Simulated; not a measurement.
Here is an unrelaxed guess for LuAg₃.

```xyz
4
Lattice="4.6172 0.0000 0.0000 0.0000 4.6172 0.0000 0.0000 0.0000 4.3558" Properties=species:S:1:pos:R:3 pbc="T T T"
Lu    0.0000    0.0000    0.0000
Ag    0.0000    2.3086    2.1779
Ag    2.3086    0.0000    2.1779
Ag    2.3086    2.3086    0.0000
```

These are results of DFT PBE, scalar-relativistic, plane waves, PAW, not measurements. Plane waves to 420 eV, a k mesh through Γ of 4×4×4 on the computed 4-atom cell and Gaussian smearing (0.10 eV); no spin polarisation.

The zero of energy is the elements' standard structures at the same level; no fitted shifts are applied.

Question: How far from equilibrium is it?

Answer: The pressure is -7.1 GPa (the mean over three directions, positive in compression), the largest force is 0.00 eV/Å (symmetry fixes the atoms), and the energy is −0.06 eV/atom against the elements. The shortest distance is 3.17 Å.

Question: How much does it gain on relaxing, and where does it end?

Answer: Relaxing gains under 0.1 eV/atom (the start's value is from the coarse mesh, so the gain is rough) in 8 ionic steps and ends at −0.12 eV/atom on the finer mesh. The symmetry goes from P4/mmm (No. 123) to Pm-3m (No. 221). The end has the Cu3Au (L1_2) type. The volume per atom shrinks by 11.8 %, from 23.2 to 20.5 Å³. The shortest distance goes from 3.17 Å (Lu–Ag and Ag–Ag) to 3.07 Å (Lu–Ag and Ag–Ag). Conventional cell: a = 4.342 Å. Lu has 12 Ag at 3.07 Å; Ag has 4 Lu at 3.07 Å and 8 Ag at 3.07 Å.

The last run used a 10×10×10 mesh for its 4-atom cell and Gaussian smearing of 0.10 eV. The relaxation can't lower the symmetry of the start. Symmetry constrained the relaxation, so the result can be a saddle point. Another cell of LuAg3 relaxed alike, in P6_3/mmc, lies 92 meV/atom lower, so this cell isn't the stable form at this level.

Wall time of the runs, where recorded: PBE single point (4 atoms), 5.3 s; PBE cell relaxation (3 runs, 4 to 8 atoms), 33 s to 4 min each. They ran on one thread of Intel Xeon Platinum 8175M (Skylake/Cascade Lake). Launch command: `dft run input.yaml --threads 1 --pin off --max-ram 2560MiB --backend cpu --events-out ev --progress --plain --runs-dir out`. Each time covers all that its run computed. The hosts were shared, so the times are rough. The program was a development build.
